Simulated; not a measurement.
WGeN4Si:
```xyz
7
Lattice="2.9403 0.0000 0.0000 -1.4702 2.5464 0.0000 0.0000 0.0000 41.0000" Properties=species:S:1:pos:R:3 pbc="T T F"
N      1.4702     0.8488    16.9266
Si     0.0000     0.0000    17.4007
N      0.0000     0.0000    19.1366
W      0.0000     1.6976    20.3717
N      0.0000     0.0000    21.6027
Ge     0.0000     0.0000    23.4511
N      1.4702     0.8488    24.0734
```
The layer is periodic in x and y and isolated along z.

Relaxed with r²SCAN+D4. 

HSE06 on this cell (PAW) gives a gap of 2.20 eV. What does r²SCAN+D4 give?

1.79 eV.

Cost on shared cores: the r²SCAN+D4 run (SCF on a 18×18×1 mesh, then bands and DOS) around 6 core-minutes (rough), the HSE06 run (SCF on 9×9×1, then a few points) around 15 core-minutes (rough); the tasks are unlike.

Space group P3m1 (Janus MA2Z4-type). The layer was typed in or built on a layer type; whether it exists free-standing was not checked. The r²SCAN+D4 relaxation kept the symmetry of its start; whether a distortion lowers the energy is not shown. The run is not spin-polarised. Scalar-relativistic: spin–orbit coupling is off unless named, which matters more the heavier the elements.

Potentials: the later of the program's two PAW sets.

The program is a plane-wave DFT code.
